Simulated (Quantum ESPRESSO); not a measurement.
# Electric field gradients in Li2O2 (changed cell)

```yaml
crystal:
  lattice:
    - [3.07160, 0.00000, 0.00000]
    - [-1.53580, 2.66009, 0.00000]
    - [0.00000, 0.00000, 7.72133]
  atoms:
    - { symbol: Li, position: [0.00000, 0.00000, 0.00000] }
    - { symbol: Li, position: [0.00000, 0.00000, 0.50000] }
    - { symbol: Li, position: [0.33333, 0.66667, 0.25000] }
    - { symbol: Li, position: [0.66667, 0.33333, 0.75000] }
    - { symbol: O, position: [0.33333, 0.66667, 0.65017] }
    - { symbol: O, position: [0.66667, 0.33333, 0.34983] }
    - { symbol: O, position: [0.66667, 0.33333, 0.15017] }
    - { symbol: O, position: [0.33333, 0.66667, 0.84983] }
```
The cell was made here from a computed Materials Project entry: strained by +2 % along the unique axis and by -1 % across it, atoms relaxed (PBE without dispersion, pw.x of a modified build of Quantum ESPRESSO, symmetry kept). The parent is Li2O2 in P6₃/mmc; whether this form has been observed was not checked. Stability against distortions was not tested.

Principal values are ordered |Vxx| ≤ |Vyy| ≤ |Vzz|, η = (Vxx − Vyy)/Vzz, and C_Q = eQVzz/h is given by its size. Cores are frozen. Against all-electron runs on small test molecules, this scheme's |Vzz| missed by −2 to +6 % on O. The structure is static (0 K, no zero-point motion).

Quadrupole moments taken as inputs (sizes, barn, from the tables of PySCF and pymatgen): ⁷Li 0.0401, ¹⁷O 0.0256.

Problem. What do the calculations give at each independent site (field gradients by a PBE PAW density (pw.x of Quantum ESPRESSO, JTH datasets) with the all-electron reconstruction of Petrilli and co-workers, 22.5 Ha, k-mesh 8×8×3 through Γ)?

Solution. 
```
site                  site symmetry  Vzz (a.u.)   η_Q       ∣C_Q∣ (MHz)
--------------------  -------------  ----------  ----  ----------------
Li1 (atoms 1, 2)                -3m  under 0.02     –  under 0.19 (⁷Li)
Li2 (atoms 3, 4)               -6m2  under 0.02     –  under 0.19 (⁷Li)
O (atoms 5, 6, 7, 8)             3m       3.176  0.00        19.1 (¹⁷O)
```
